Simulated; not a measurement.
Here is the system:

RbCl (rock salt, Fm-3m), a = b = c = 6.614 Å, α = β = γ = 90.00°; the cell used has 2 atoms.

This is the r²SCAN-relaxed structure.

### Question
All from the unnamed program at the r²SCAN level (PAW), unless another level is named. Predict the hole effective mass, band 1 of 3 at the edge.

### Answer
8.0 along [100], 8.0 along [110], 3.1 along [111] (mₑ).

### Question
And the gap with spin–orbit coupling?

### Answer
5.51 eV.

### Question
And the valence-band maximum?

### Answer
at Γ.

### Question
Give the weight of the valence-edge state by species (Voronoi cells).

### Answer
Cl 97 %, Rb 3 %.

### Question
What about the weight of the conduction-edge state by species (Voronoi cells)?

### Answer
Rb 53 %, Cl 47 %.

The cell was relaxed with r²SCAN under the symmetry of its start; phonons on a q-mesh show no instability. Spin–orbit coupling is left out wherever it is not named.

Potentials: the later of the program's two PAW sets.
